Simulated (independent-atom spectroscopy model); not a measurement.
LuSi₂Pt₂: ion backscattering

Material: LuSi₂Pt₂, density 12.38 g/cm³ (from a cell in the Crystallography Open Database). Simulated ion backscattering from a thin film (Rutherford cross sections with L'Ecuyer screening, mean atomic weights, no energy loss or resonances); ideal resolution, and atoms about as light as the ion give no peak.

Conditions: 0.1 MeV ¹H ions, scattering angle 150°.

```
energy (keV)  assignment  relative intensity  kinematic factor  cross section (b/sr)
        87.5          Si                 3.8            0.8747                  28.6
        97.9          Lu                42.4            0.9787                   642
        98.1          Pt               100.0            0.9809                   757
```

Q: How do the shares of the listed intensity compare with the atomic fractions?

A: Pt: 68.4 % of the intensity, 40.0 % of the atoms; Lu: 29.0 % of the intensity, 20.0 % of the atoms; Si: 2.6 % of the intensity, 40.0 % of the atoms. The Rutherford cross section grows roughly as Z².
